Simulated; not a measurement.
Input file for the program:

Input:
```yaml
crystal:
  lattice:
    - [-2.3196321235, 2.3196321235, 2.3196321235]
    - [2.3196321235, -2.3196321235, 2.3196321235]
    - [2.3196321235, 2.3196321235, -2.3196321235]
  atoms:
    - { symbol: B, position: [0.0, 0.25, 0.5] }
    - { symbol: B, position: [0.25, 0.5, 0.0] }
    - { symbol: B, position: [0.5, 0.0, 0.25] }
    - { symbol: B, position: [0.25, 0.25, 0.25] }
kpoints:
  mp_grid: { grid: [8, 8, 8] }
hamiltonian:
  xc: r2scan
  pseudopotentials: { kind: paw }
scf:
  occupations: { method: gaussian, width: 0.01 }
relax:
  f_tol: 0.002
  max_steps: 60
  cell: { stress_tol: 0.015 }
output: { eigenvalues: true }
```

Output (shortened):

```
Pseudopotential: B, paw, valence charge 3
Functional definition: r2SCAN
Crystal: 4 atoms, lattice volume = 49.925 Å³
Basis set: ecut = 500 eV, 1253 PW (Γ), exchange–correlation on 120×120×120 points (64 copies of the dense FFT grid, shifted against one another)
Bands: 10, of which v1, the nominal top of the filled ones, is band 6 counted from 1 (5 counted from 0)
Symmetry: 24 space group operations
Space group: I4132 (ITA 214), of the structure as read, at distance tolerance 3.7e-5 Å
k-points: 29 of 512 (time reversal used)
SCF iter   1: F=—  HF=-623.569637 eV  |F-HF|=—  |Δ(HF+E_count)|=         —  Δρ=7.78e-3  dr2=3.10e-2  dr2_τ=4.23e-1  ethr=1.77e-3  ⟨swp⟩=6.1  Hψ=2158  notcnv=0
preconditioner: auto → none
SCF iter   2: F=—  HF=-623.654740 eV  |F-HF|=—  |Δ(HF+E_count)|=   8.51e-2  Δρ=4.02e-3  dr2=4.97e-3  dr2_τ=6.74e-5  ethr=2.59e-4  ⟨swp⟩=2.5  Hψ=833  notcnv=0
SCF iter   3: F=—  HF=-623.657164 eV  |F-HF|=—  |Δ(HF+E_count)|=   2.42e-3  Δρ=8.69e-4  dr2=2.25e-4  dr2_τ=1.96e-5  ethr=4.14e-5  ⟨swp⟩=3.3  Hψ=588  notcnv=0
SCF iter   4: F=—  HF=-623.657301 eV  |F-HF|=—  |Δ(HF+E_count)|=   1.37e-4  Δρ=5.62e-5  dr2=1.06e-6  dr2_τ=3.27e-8  ethr=1.87e-6  ⟨swp⟩=3.0  Hψ=576  notcnv=0
SCF iter   5: F=—  HF=-623.657303 eV  |F-HF|=—  |Δ(HF+E_count)|=   1.38e-6  Δρ=1.31e-5  dr2=5.87e-8  dr2_τ=2.47e-9  ethr=8.85e-9  ⟨swp⟩=2.0  Hψ=464  notcnv=0
SCF iter   6: F=-623.657303 eV  HF=-623.657303 eV  |F-HF|=1.35e-10  |Δ(HF+E_count)|=   4.95e-8  Δρ=1.90e-6  dr2=1.42e-9  dr2_τ=4.30e-11  ethr=4.89e-10  ⟨swp⟩=3.7  Hψ=1433  notcnv=0
SCF 1 converged in 6 iterations: F = -623.657303 eV  dr2 = 1.42e-9
relax step   1: F+E_penalty+E_count = -623.65730289 eV  Δ(F+E_penalty+E_count) = +0.000e0 eV  max|allowed force component| = 1.735e-16 eV/Å  Δτ_max = 0.0000 Å  P = +0.007 GPa  Ω = 49.925 Å³  (6 SCF iters, dr2 threshold 1.00e-7 eV, accepted)
Crystal: 4 atoms, lattice volume = 49.925 Å³
iter 1 solved again at ethr=3.40e-8 eV; its pass at ethr=3.10e-3 eV (dr2=4.08e-6 eV) is discarded
SCF iter   1: F=—  HF=-623.657304 eV  |F-HF|=—  |Δ(HF+E_count)|=         —  Δρ=2.02e-6  dr2=1.68e-9  dr2_τ=4.14e-11  ethr=3.40e-8  ⟨swp⟩=4.1  Hψ=3068  notcnv=0
preconditioner: auto → none
SCF iter   2: F=—  HF=-623.657303 eV  |F-HF|=—  |Δ(HF+E_count)|=   1.20e-6  Δρ=7.11e-7  dr2=1.31e-10  dr2_τ=7.47e-12  ethr=1.40e-11  ⟨swp⟩=3.2  Hψ=544  notcnv=0
SCF iter   3: F=—  HF=-623.657303 eV  |F-HF|=—  |Δ(HF+E_count)|=  1.80e-10  Δρ=2.15e-7  dr2=1.08e-11  dr2_τ=8.16e-13  ethr=1.09e-12  ⟨swp⟩=2.7  Hψ=467  notcnv=0
SCF iter   4: F=-623.657303 eV  HF=-623.657303 eV  |F-HF|=4.55e-13  |Δ(HF+E_count)|=  2.21e-11  Δρ=1.65e-8  dr2=1.29e-13  dr2_τ=4.70e-15  ethr=1.00e-12  ⟨swp⟩=6.2  Hψ=1240  notcnv=0
SCF 2 converged in 4 iterations: F = -623.657303 eV  dr2 = 1.29e-13
relax step   2: F+E_penalty+E_count = -623.65730289 eV  Δ(F+E_penalty+E_count) = -2.624e-10 eV  max|allowed force component| = 2.660e-16 eV/Å  Δτ_max = 0.0000 Å  P = +0.008 GPa  Ω = 49.925 Å³  stress off target by 7.52e-3 GPa  SCF on the basis re-selected at …
basis re-selected at this cell: Δ(F+E_penalty+E_count) = -2.624e-10 eV, ΔP = +0.000 GPa vs the last step
the relaxation is at rest under the 24 symmetry operations that the run kept from its start: a minimum is not shown …
SCF converged after 4 iterations
Stability not checked: this state was not tested for a lower state beside it, because too few of the mixer's solves of this state at the end of the SCF gave a …
Free energy (F): -623.657303 eV
Harris-Foulkes:  -623.657303 eV  (|F-HF|=4.55e-13)
Internal energy: -623.657303 eV  (E = F + TS)
E sigma→0 (E₀):  -623.657303 eV
Fermi energy:    3.276163 eV
--- Per-component energies (eV) ---
  E_band       = -26.066340
  E_kinetic    = 184.156954
  E_local      = -230.306120  (includes V_loc(G=0)·N_el)
  E_nonlocal   = 50.274940
  E_hartree    = 65.886914
  E_xc         = -120.840524
  E_vxc        = -158.037662  (∫ρ·V_xc dr)
  E_paw        = -320.615521  (= ΣΔE_a)
  E_vpaw       = -11.453953  (= ΣTr[D̂ρ^β])
  E_aug_tail   = -0.000006  (compensation charges beyond the density's cutoff)
  E_vtau       = 7.525676  (kinetic-family band-sum trace: ∫τ·v_τ [+ j·A + Jᵃ·Aᵃ] dr)
  E_ewald      = -252.140171
  E_core_change = -0.073768  (= ΣΔE_core)
  E_smearing   =  0.000000  (= −TS)
  E_closure    =  0.000000  (closes the sum)
  Σ components = -623.657303   (vs F -623.657303, Δ=0.00e0)
  [band-id]    e_kinetic+e_local+e_nonlocal+2·e_hartree+e_vxc+e_vpaw+e_augmentation_tail+e_vtau = -26.066344   (vs E_band -26.066340, Δ=-4.06e-6)
--- Forces (eV/Å), atoms counted from 1 ---
  atom   1  B      0.00000000     0.00000000     0.00000000
  atom   2  B      0.00000000     0.00000000     0.00000000
  atom   3  B      0.00000000     0.00000000     0.00000000
  atom   4  B      0.00000000     0.00000000     0.00000000
  max |Σ_I F_I| component: 2.22e-16 eV/Å
--- Stress (GPa, compression-positive) ---
        0.007524       0.000000       0.000000
        0.000000       0.007524       0.000000
        0.000000       0.000000       0.007524
  P = ⅓ Tr σ = 0.0075 GPa (0.075 kbar)
--- Band table (eV; the first three rows and the last of 29) ---
  k-point 0: bands = ["-8.8633", "-0.8216", "-0.8216", "-0.8216", "0.6466", "0.6466", "4.2324", "4.2324", "4.2324", "10.8407"]
  k-point 1: bands = ["-8.7126", "-2.0813", "-1.0787", "-0.1262", "0.5747", "0.9050", "4.2714", "4.5048", "4.6778", "11.2975"]
  k-point 2: bands = ["-8.2738", "-3.4784", "-1.5583", "0.0260", "0.3658", "1.1726", "4.6478", "5.1998", "5.7841", "11.2105"]
  k-point 28: bands = ["-5.1447", "-5.1447", "-5.1447", "-0.1549", "-0.1549", "-0.1549", "7.7799", "7.8533", "7.8533", "7.8533"]
--- Relaxed structure (1 steps of the walk, 1 accepted, 1 SCFs on fresh bases) ---
  F+E_penalty+E_count = -623.65730289 eV   max|allowed force component| = 2.660e-16 eV/Å   (the final SCF, on the basis selected at the relaxed cell)
  cell:  # Å, volume = 49.9249 Å³
    - [-2.3196321235, 2.3196321235, 2.3196321235]
    - [2.3196321235, -2.3196321235, 2.3196321235]
    - [2.3196321235, 2.3196321235, -2.3196321235]
  atoms:
    - { symbol: B, position: [0.0, 0.25, 0.5] }
    - { symbol: B, position: [0.25, 0.5, 0.0] }
    - { symbol: B, position: [0.5, 0.0, 0.25] }
    - { symbol: B, position: [0.24999999999999997, 0.24999999999999997, 0.24999999999999997] }
```

Cost: around 12 core-seconds (rough) on shared cores.

Space group I4_132. The start of the workflow was typed in or built on a structure type; neither database checked (COD, Materials Project) lists it. It is not the phase usual at ambient conditions (space group No. 166). Symmetry was held in the r²SCAN relaxation; whether a distortion lowers the energy is not shown.

Potentials: the later of the program's two PAW sets.

The program is a plane-wave DFT code.
